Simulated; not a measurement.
LiTaO3:
```xyz
10
Lattice="2.5679 1.4826 4.5986 -2.5679 1.4826 4.5986 0.0000 -2.9651 4.5986" Properties=species:S:1:pos:R:3 pbc="T T T"
Li     0.0000     0.0000     3.8993
Li     0.0000     0.0000    10.7972
Ta     0.0000     0.0000    13.7893
Ta     0.0000     0.0000     6.8914
O      1.0035    -1.3186     7.8452
O     -1.6437    -0.2098     7.8452
O      0.6402     1.5284     7.8452
O     -0.6402    -1.4368     5.5459
O      1.5644     0.1640     5.5459
O     -0.9242     1.2728     5.5459
```

Relaxed with r²SCAN.

Task: Map the valence electron density (e/Å³), cut off at 2 on the plane through (0.283, 0.283, 0.283) spanned by u = [1, -1, 0] and v = [1, 1, 1] in lattice vectors, from plane-wave PAW r²SCAN.

Result: x is the fraction of u, y of v (the angle between them is 90°; rows are the nearest grid lines); atoms in the plane: Li at (0.00, 0.00), Li at (0.00, 0.50), Ta at (0.00, 0.72), Ta at (0.00, 0.22), O at (0.62, 0.95), O at (0.38, 0.45).
```
y \ x   0.000  0.0769  0.192  0.269  0.346  0.462  0.538  0.654  0.731  0.808  0.923   1.00
------  -----  ------  -----  -----  -----  -----  -----  -----  -----  -----  -----  -----
1.00     2.00    2.00  0.047  0.050  0.066  0.271  0.830   1.36  0.590  0.180   2.00   2.00
0.925   0.024   0.029  0.039  0.043  0.071  0.487   2.00   2.00   1.35  0.274  0.037  0.024
0.850   0.037   0.049  0.180  0.379  0.456  0.210  0.122  0.086  0.066  0.054  0.042  0.037
0.775    1.42   0.907   1.45   2.00   2.00  0.823  0.156  0.061  0.109  0.205  0.850   1.42
0.700    2.00    2.00  0.445  0.195  0.145  0.070  0.074  0.178  0.244  0.508   2.00   2.00
0.625   0.171   0.185  0.155  0.099  0.061  0.144  0.679   2.00   2.00   1.96  0.249  0.171
0.550   0.101   0.068  0.061  0.077  0.099  0.118  0.164  0.342  0.332  0.187  0.076  0.101
0.450   0.089   0.065  0.396   2.00   2.00   2.00  0.657  0.076  0.046  0.044  0.053  0.089
0.375   0.021   0.025  0.061  0.138  0.245  0.231  0.157  0.133  0.106  0.062  0.026  0.021
0.300   0.214   0.195  0.144  0.095  0.060  0.167  0.825   2.00   2.00   1.22  0.239  0.214
0.225    2.00    2.00  0.466  0.122  0.070  0.064  0.162  0.535  0.588  0.694   2.00   2.00
0.150   0.693   0.537   1.23   2.00   2.00  0.418  0.103  0.056  0.096  0.170  0.476  0.693
0.0750  0.067   0.102  0.575   1.43   1.40  0.325  0.115  0.062  0.069  0.082  0.078  0.067
0.000    2.00    2.00  0.047  0.050  0.066  0.271  0.830   1.36  0.590  0.180   2.00   2.00
```

The density is the valence pseudo-density with augmentation charge, so density and ELF within about 1 Å of a nucleus are not all-electron values.

Space group R3c. The r²SCAN relaxation kept the symmetry of its start; of distortions, only those at the zone centre were tested. No spin polarisation was allowed. Scalar-relativistic: spin–orbit coupling is off unless named, which matters more the heavier the elements.

Potentials: the earlier of the program's two PAW sets.
